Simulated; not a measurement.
BaFe$_{2}$P$_{2}$:
```
BaFe2P2
1.0
   -1.89435     1.89435     6.17616
    1.89435    -1.89435     6.17616
    1.89435     1.89435    -6.17616
Ba Fe P
1 2 2
Direct
  0.00000   0.00000   0.00000
  0.75000   0.25000   0.50000
  0.25000   0.75000   0.50000
  0.66232   0.66232   0.00000
  0.33768   0.33768   0.00000
```

Relaxed with r²SCAN. Special points in fractions of this cell's reciprocal vectors: Γ (0.000, 0.000, 0.000); X (0.000, 0.000, 0.500); P (0.250, 0.250, 0.250); N (0.000, 0.500, 0.000); M (0.500, 0.500, -0.500); S (0.274, 0.726, -0.274); S0 (-0.274, 0.274, 0.274); R (-0.047, 0.047, 0.500); G (0.500, 0.500, -0.047).

Task: List the band energies nearest the Fermi level at these points for r²SCAN in a plane-wave PAW code.

Result: In eV from the Fermi level; about four levels below and three above (degenerate sets whole), none deeper than 8.9 eV; points with the same levels are listed once.

| k | below | above |
|---|---|---|
| Γ | -2.91 -0.79 -0.79 -0.40 | 0.11 0.11 0.61 |
| X | -1.04 -0.46 -0.46 -0.31 | 1.08 1.21 4.09 |
| P | -0.67 -0.67 -0.46 -0.46 | 1.16 1.16 4.46 |
| N | -1.47 -1.47 -1.35 -0.70 -0.68 | 1.18 1.67 1.72 |
| M | -2.90 -1.16 -0.41 -0.37 | 0.30 0.30 0.57 |
| S | -1.32 -1.26 -0.88 -0.42 | 1.07 1.65 2.18 |
| R | -1.04 -0.47 -0.42 -0.29 | 1.11 1.21 4.20 |

Space group I4/mmm. The workflow started from a Materials Project entry (that database holds measured and hypothetical structures alike); the Crystallography Open Database files this formula in space group No. 139, but the cells were not matched. Whether it is the stable phase at ambient conditions was not checked. Symmetry was held in the r²SCAN relaxation; its stability against distortions is not shown here. No spin polarisation was allowed. Scalar-relativistic: spin–orbit coupling is off unless named, which matters more the heavier the elements.

Potentials: the later of the program's two PAW sets.
